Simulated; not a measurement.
The relaxed structure here is a generated cell of TaAs: the first start was made by placing the elements on the sites of a structure type, and the end was not matched to a known phase here, so it may be hypothetical. Known forms of TaAs include space group No. 109.

The end point of a relaxation of TaAs. Space group P2₁3 (No. 198), AFLOW prototype AB_cP8_198_a_a (B20, as in FeSi). All values below come from PBE (plane waves to 420 eV, PAW, scalar-relativistic).

```cif
data_As4Ta4
_chemical_formula_sum 'Ta4 As4'
_space_group_name_H-M_alt 'P213'
_space_group_IT_number 198
_space_group_name_Hall 'P 2ac 2ab 3'
_cell_length_a 5.13108
_cell_length_b 5.13108
_cell_length_c 5.13108
_cell_angle_alpha 90.000
_cell_angle_beta 90.000
_cell_angle_gamma 90.000
loop_
_atom_site_label
_atom_site_type_symbol
_atom_site_symmetry_multiplicity
_atom_site_Wyckoff_symbol
_atom_site_fract_x
_atom_site_fract_y
_atom_site_fract_z
_atom_site_occupancy
Ta1 Ta 4 a 0.86117 0.86117 0.86117 1
As1 As 4 a 0.15516 0.15516 0.15516 1
```

| Property | Value |
|---|---|
| Volume per atom | 16.89 Å³ |
| Band gap | zero (metallic) |
| Density of states at the Fermi level | about 0.68 states/eV/atom (0.05 eV Fermi–Dirac broadening, 9×9×9 k-mesh) |
| Shortest distances | As–Ta 2.61 Å; Ta–Ta 3.15 Å; As–As 3.17 Å |
| k-mesh | 9×9×9 |

Band energies at high-symmetry points (eV from the Fermi level; labels of this space group; no spin-orbit coupling), from −5 eV up to 2.8 eV:

| point | energies |
|---|---|
| Γ | -4.16 -3.64 -3.64 -2.82 -2.82 -2.82 -1.93 -1.93 -1.93 0.77 0.77 0.77 1.92 2.11 2.11 2.53 2.53 2.53 |
| X | -4.44 -4.44 -4.15 -4.15 -2.97 -2.97 -2.52 -2.52 -2.08 -2.08 -0.62 -0.62 0.82 0.82 1.14 1.14 1.91 1.91 2.15 2.15 |
| M | -4.29 -4.29 -2.58 -2.58 -2.00 -2.00 -1.24 -1.24 -0.41 -0.41 -0.40 -0.40 0.75 0.75 1.62 1.62 |
| R | -3.52 -3.52 -3.52 -3.52 -3.21 -3.21 -3.21 -3.21 -0.07 -0.07 -0.07 -0.07 0.38 0.38 0.38 0.38 1.15 1.15 1.15 1.15 |
| X1 | -4.44 -4.44 -4.15 -4.15 -2.97 -2.97 -2.52 -2.52 -2.08 -2.08 -0.62 -0.62 0.82 0.82 1.14 1.14 1.91 1.91 2.15 2.15 |

The run was not spin-polarised, so magnetic order was not tried.

The run could not lose the symmetry of its start, so the end can be a saddle point.
